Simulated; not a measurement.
ZrCl$_{2}$ (R3m), relaxed with PBE (plane waves, PAW): a = b = 3.4135 Å, c = 22.5226 Å, α = β = 90.00°, γ = 120.00°.

| Quantity | Result |
|---|---|
| gap (eV) | 0.90 |
| ΔH_f (eV/atom) | -1.68 |

The same phase is relaxed and computed with r²SCAN in the same code. What are the cell and these values now?

a = b = 3.4049 Å, c = 20.2232 Å, α = β = 90.00°, γ = 120.00°.

- gap (eV) = 1.04
- ΔH_f (eV/atom) = -1.89

Relaxed far from the usual cell of the phase: ZrCl2, R3m (Zr on 3a, Cl on 3a, Cl on 3a) with PBE. Standing as an ambient phase not checked: ZrCl2, R3m (Zr on 3a, Cl on 3a, Cl on 3a). Weakly bound layers, chains or molecules computed without a dispersion correction, so cells and soft constants are ill determined: ZrCl2, R3m (Zr on 3a, Cl on 3a, Cl on 3a) with PBE; ZrCl2, R3m (Zr on 3a, Cl on 3a, Cl on 3a) with r²SCAN. All cells were relaxed under the symmetry of their starts (and spin orders); stability against distortions was not tested throughout. Rows with no word on spin ran without spin polarisation. Scalar-relativistic: spin–orbit coupling is off unless named, which matters more the heavier the elements.

Potentials: the later of the program's two PAW sets.

The program is a plane-wave DFT code.

Formation energies count from the lowest solids of the elements computed at the same level, not from gases.
